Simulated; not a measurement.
Input:

Input:
```yaml
crystal:
  lattice:
    - [-1.8688798966, 1.8688798966, 4.2834962768]
    - [1.8688798966, -1.8688798966, 4.2834962768]
    - [1.8688798966, 1.8688798966, -4.2834962768]
  atoms:
    - { symbol: Ta, position: [0.0, 0.0, 0.0] }
    - { symbol: Ga, position: [0.5, 0.5, 0.0] }
    - { symbol: Ga, position: [0.75, 0.25, 0.5] }
    - { symbol: Ga, position: [0.25, 0.75, 0.5] }
kpoints:
  mp_grid: { grid: [15, 15, 15] }
  band_path:
    path:
      - [[0.0, 0.0, 0.0], [0.0, 0.0, 0.5], [0.25, 0.25, 0.25], [0.0, 0.5, 0.0], [0.0, 0.0, 0.0], [0.5, 0.5, -0.5], [0.2975889372, 0.7024110628, -0.2975889372]]  # Γ-X-P-N-Γ-M-S
      - [[-0.2975889372, 0.2975889372, 0.2975889372], [0.0, 0.0, 0.0]]  # S_0-Γ
      - [[0.0, 0.0, 0.5], [-0.0951778744, 0.0951778744, 0.5]]  # X-R
      - [[0.5, 0.5, -0.0951778744], [0.5, 0.5, -0.5]]  # G-M
    npoints: 12
basis: { xc_grid: 2 }
hamiltonian:
  xc: lda
  pseudopotentials: { kind: paw }
scf:
  n_extra_bands: 8
  convergence: { dr2_threshold: 0.0000000001 }
  occupations: { method: gaussian, width: 0.1 }
checkpoint: { write: metal.run }
output:
  forces: true
  stress: true
  eigenvalues: true
  cutoff_correction: 700 eV
  dos:
    e_range: [-15.0, 12.0]
    de: 0.05
    nscf_kmesh: { grid: [23, 23, 23] }
    projected: { site_lists: { cell: [Ga, Ta] } }
```

Output (shortened):

```
Pseudopotential: Ta, paw, valence charge 13
Pseudopotential: Ga, paw, valence charge 13
Functional definition: SPW92
Crystal: 4 atoms, lattice volume = 59.844 Å³
Basis set: ecut = 420 eV, 1171 PW (Γ), exchange–correlation on 72×72×72 points (8 copies of the dense FFT grid, shifted against one another)
Bands: 34, of which v1, the nominal top of the filled ones, is band 26 counted from 1 (25 counted from 0)
Symmetry: 16 space group operations
Space group: I4/mmm (ITA 139), of the structure as read, at distance tolerance 3.9e-5 Å
k-points: 288 of 3375
SCF iter   1: F=—  HF=-20804.502333 eV  |F-HF|=—  |Δ(HF+E_count)|=         —  Δρ=6.20e-3  dr2=1.83e-2  ethr=1.77e-3  ⟨swp⟩=5.7  Hψ=43935  notcnv=0  defer=6
preconditioner: auto → Kerker (q_TF=auto, 2.665 Å⁻¹)
SCF iter   2: F=—  HF=-20804.497989 eV  |F-HF|=—  |Δ(HF+E_count)|=   4.34e-3  Δρ=2.68e-3  dr2=3.26e-3  ethr=3.52e-5  ⟨swp⟩=2.0  Hψ=16315  notcnv=0  defer=9
SCF iter   3: F=—  HF=-20804.497296 eV  |F-HF|=—  |Δ(HF+E_count)|=   6.93e-4  Δρ=1.63e-3  dr2=1.04e-3  ethr=6.26e-6  ⟨swp⟩=2.2  Hψ=13918  notcnv=0  defer=9
SCF iter   4: F=—  HF=-20804.497056 eV  |F-HF|=—  |Δ(HF+E_count)|=   2.40e-4  Δρ=2.79e-4  dr2=5.51e-5  ethr=2.00e-6  ⟨swp⟩=2.6  Hψ=13767  notcnv=0  defer=9
SCF iter   5: F=—  HF=-20804.497040 eV  |F-HF|=—  |Δ(HF+E_count)|=   1.61e-5  Δρ=5.77e-5  dr2=2.08e-6  ethr=1.06e-7  ⟨swp⟩=2.4  Hψ=14068  notcnv=0  defer=9
SCF iter   6: F=—  HF=-20804.497041 eV  |F-HF|=—  |Δ(HF+E_count)|=   4.60e-7  Δρ=1.34e-5  dr2=6.42e-8  ethr=4.00e-9  ⟨swp⟩=2.0  Hψ=15428  notcnv=0  defer=9
SCF iter   7: F=—  HF=-20804.497041 eV  |F-HF|=—  |Δ(HF+E_count)|=   2.43e-8  Δρ=5.34e-6  dr2=1.16e-8  ethr=1.23e-10  ⟨swp⟩=2.0  Hψ=15462  notcnv=0  defer=9
SCF iter   8: F=—  HF=-20804.497041 eV  |F-HF|=—  |Δ(HF+E_count)|=   1.04e-8  Δρ=2.07e-6  dr2=1.98e-9  ethr=2.23e-11  ⟨swp⟩=2.0  Hψ=15452  notcnv=0  defer=9
SCF iter  10: F=-20804.497041 eV  HF=-20804.497041 eV  |F-HF|=7.28e-12  |Δ(HF+E_count)|=  1.09e-10  Δρ=1.41e-7  dr2=1.51e-11  ethr=1.00e-12  ⟨swp⟩=8.1  Hψ=41677  notcnv=0
SCF 1 converged in 10 iterations: F = -20804.497041 eV  dr2 = 1.51e-11
NSCF: frozen V_eff on 112 k-points
NSCF: frozen V_eff on 936 k-points
SCF converged after 10 iterations
Free energy (F): -20804.497041 eV
Harris-Foulkes:  -20804.497041 eV  (|F-HF|=7.28e-12)
Internal energy: -20804.493178 eV  (E = F + TS)
E sigma→0 (E₀):  -20804.495109 eV
Entropy (-TS):   -0.003863 eV (-0.966 meV/atom)
Estimated correction to a cutoff of 700 eV: -0.004461 eV
Fermi energy:    15.814959 eV
--- Per-component energies (eV) ---
  E_band       = -55.781738
  E_kinetic    = 723.124964
  E_local      = -5296.481076  (includes V_loc(G=0)·N_el)
  E_nonlocal   = 1297.479200
  E_hartree    = 2480.145981
  E_xc         = -428.799893
  E_vxc        = -386.936568  (∫ρ·V_xc dr)
  E_paw        = -13883.637800  (= ΣΔE_a)
  E_vpaw       = -1353.260050  (= ΣTr[D̂ρ^β])
  E_aug_tail   = -0.000243  (compensation charges beyond the density's cutoff)
  E_ewald      = -5701.768653
  E_core_change = 5.444343  (= ΣΔE_core)
  E_smearing   = -0.003863  (= −TS)
  E_closure    =  0.000000  (closes the sum)
  Σ components = -20804.497041   (vs F -20804.497041, Δ=0.00e0)
  [band-id]    e_kinetic+e_local+e_nonlocal+2·e_hartree+e_vxc+e_vpaw+e_augmentation_tail = -55.781811   (vs E_band -55.781738, Δ=-7.33e-5)
--- Forces (eV/Å), atoms counted from 1 ---
  atom   1  Ta     0.00000000     0.00000000     0.00000000
  atom   2  Ga     0.00000000     0.00000000     0.00000000
  atom   3  Ga     0.00000000     0.00000000     0.00000000
  atom   4  Ga     0.00000000     0.00000000     0.00000000
  max |Σ_I F_I| component: 0.0 eV/Å
--- Stress (GPa, compression-positive) ---
        0.006565       0.000000       0.000000
        0.000000       0.006565       0.000000
        0.000000       0.000000      -0.011981
  P = ⅓ Tr σ = 0.0004 GPa (0.004 kbar)
--- Band table (eV; the first three rows and the last of 288) ---
  k-point 0: bands = ["-52.3685", "-18.9914", "-18.9914", "-18.8089", "-0.0536", "0.0499", "0.0995", "0.1974", "0.1974", "0.2198", "0.2251", "0.2804", "0.2804", "0.3059", "0.5363", "0.5406", "0.5406", "0.5984", "0.7731", "3.0239", "10.3649", "11.8601", …
  k-point 1: bands = ["-52.3684", "-18.9949", "-18.9939", "-18.8085", "-0.0397", "0.0595", "0.1101", "0.1951", "0.1999", "0.2232", "0.2266", "0.2723", "0.2951", "0.3165", "0.5255", "0.5290", "0.5463", "0.5906", "0.7538", "3.1339", "10.4536", "11.6992", …
  k-point 2: bands = ["-52.3681", "-19.0041", "-19.0010", "-18.8073", "-0.0075", "0.0893", "0.1370", "0.1880", "0.2098", "0.2221", "0.2345", "0.2725", "0.3328", "0.3337", "0.4964", "0.5081", "0.5426", "0.5686", "0.7064", "3.4622", "10.6986", "11.4036", …
  k-point 287: bands = ["-52.3684", "-18.9946", "-18.9915", "-18.8152", "-0.0192", "-0.0152", "0.0273", "0.0276", "0.1313", "0.1911", "0.2091", "0.2820", "0.4896", "0.4943", "0.4975", "0.5004", "0.5937", "0.6077", "0.7626", "5.1172", "5.6235", "11.7702", …
```

Cost: around 90 core-seconds (rough) on shared cores.

The first step of the workflow began from a Materials Project structure, measured or hypothetical; the Crystallography Open Database files this formula in space group No. 139, but the cells were not matched. Whether it is the stable phase at ambient conditions was not checked. The LDA relaxation kept the symmetry of its start; of distortions, only those at the zone centre were tested. The run is not spin-polarised. Scalar-relativistic: spin–orbit coupling is off unless named, which matters more the heavier the elements.

Potentials: the later of the program's two PAW sets.

The program is a plane-wave DFT code.
